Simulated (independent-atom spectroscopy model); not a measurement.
Simulated: angle-resolved photoelectron peak ratio of a uniform film on a substrate, with effective attenuation lengths from TPP-2M inelastic mean free paths (nominal band gaps) corrected for elastic scattering by the single-scattering albedo, Dirac-Hartree-Slater cross sections, magic-angle geometry in the dipole approximation. Angles are from the surface normal. Film GaAs (4.86 g/cm³) on Si (2.33 g/cm³), photon energy 1486.7 eV, peaks Ga 2p3/2 (film) and Si 2s (substrate).

Attenuation lengths: 0.862 nm for the film peak in the film, 2.42 nm for the substrate peak in the film and 2.75 nm in the substrate.

Task: The model is R = R∞·[1 − exp(−d/(L_f cos θ))]/exp(−d/(L_s cos θ)), with L_f and L_s the lengths of the film and substrate peaks in the film, and R∞ = 2.828 the ratio of the two bulk signals. How thick is the film?

```
emission angle (°)  film/substrate ratio
                 0                  6.80
                10                  6.92
                20                  7.31
                30                  8.08
                40                  9.47
                45                  10.6
                50                  12.2
                55                  14.7
```

Result: d = 2.3 nm. At normal emission 1 − exp(−d/L_f) = 0.931 and exp(−d/L_s) = 0.387, which gives R ≈ 6.80.
